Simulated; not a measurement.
Q: Free-standing sheets of InSe, GaSe-type layer and PtS2, 1T layer are relaxed with DFT-LDA with PAW potentials. Aligned at the vacuum level, what band offsets and what type of junction result?

A: InSe: VBM -6.19, CBM -4.52 eV; PtS2: VBM -6.53, CBM -4.77 eV. Valence offset 0.34 eV (InSe higher), conduction offset 0.26 eV (PtS2 lower): type II (staggered).

Mismatch of the primitive lattice constants: 3.952 against 3.513 Å, 12.5 %.

Natural alignment of Kohn–Sham levels: no interface dipole, strain or quasiparticle shift.

All cells were relaxed under the symmetry of their starts (and spin orders); stability against distortions was not tested throughout. Rows with no word on spin ran without spin polarisation. Spin–orbit coupling is left out wherever it is not named.

Potentials: the later of the program's two PAW sets.

Edges and masses are those of Kohn–Sham bands, whose gap is no quasiparticle gap.
